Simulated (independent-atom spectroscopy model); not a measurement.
## X-ray reflectivity of Ru / InP

Calculated: specular X-ray reflectivity by Parratt recursion with Névot-Croce roughness and Henke factors; no beam divergence or background; θ is the grazing angle of incidence, not 2θ. Photon energy 8047.8 eV; layers from the top.

```
layer  density (g/cm³)  thickness (nm)  roughness of its top (nm)
   Ru            10.62            14.7                       0.98
  InP             4.81       substrate                       0.58
```

(θ (°), log₁₀ R): (0.100, -0.02), (0.150, -0.03), (0.200, -0.04), (0.250, -0.05), (0.300, -0.07), (0.350, -0.10), (0.400, -0.16), (0.450, -0.35), (0.500, -1.00), (0.550, -1.69), (0.600, -1.36), (0.650, -1.54), (0.700, -2.16), (0.750, -3.15), (0.800, -2.45), (0.850, -2.29), (0.900, -2.49), (0.950, -3.06), (1.000, -4.91), (1.050, -3.47), (1.100, -3.14), (1.150, -3.20), (1.200, -3.56), (1.250, -4.43), (1.300, -4.75), (1.350, -4.04), (1.400, -3.92), (1.450, -4.07), (1.500, -4.48), (1.550, -5.10), (1.600, -4.96), (1.650, -4.69), (1.700, -4.68), (1.750, -4.86), (1.800, -5.19), (1.850, -5.47), (1.900, -5.43), (1.950, -5.35), (2.000, -5.40), (2.050, -5.57), (2.100, -5.80), (2.150, -5.95), (2.200, -5.98), (2.250, -6.01), (2.300, -6.10), (2.350, -6.24), (2.400, -6.40), (2.450, -6.52), (2.500, -6.60), (2.550, -6.68)

The reflectivity stays below one half from 0.45° on. Away from its ends the grid shows 6 minima deeper than 0.02 in log₁₀ R, and log₁₀ R is -6.7 at 2.55°.
